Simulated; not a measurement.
Values for one crystal, relaxed and computed with plane-wave PAW r²SCAN; other levels are named.

- Volume per atom = 31.38 Å³
- Electronic character = metallic (no gap)
- Mechanical stability = unstable (C has a negative eigenvalue)
- Pressure derivative B′ = 4.7
- Density of states at the Fermi level = 0.70 states/eV per atom (mean over ±0.08 eV)
- Elastic constants (relaxed ions, GPa) = C11 = 41.2, C12 = 60.8, C44 = 1.1
- Bulk modulus (Birch–Murnaghan fit) = 543 kbar

**Question.** Pick the material that matches.
A. Eu, fcc (Cu type)
B. Ce, nearly fcc (Cu type)
C. Bi, fcc (Cu type)
D. Mg, fcc (Cu type)

**Answer.** C, Bi, fcc (Cu type)

Space group Fm-3m (fcc (Cu type)). The start of the workflow was typed in or built on a structure type; neither database checked (COD, Materials Project) lists it. It is not the phase usual at ambient conditions (space group No. 166). The cell was relaxed with r²SCAN under the symmetry of its start. As this level gives no gap, shear constants depend on the k-mesh and smearing (Fermi–Dirac, 0.1 eV here). Scalar-relativistic: spin–orbit coupling is off unless named, which matters more the heavier the elements.

Potentials: the later of the program's two PAW sets.
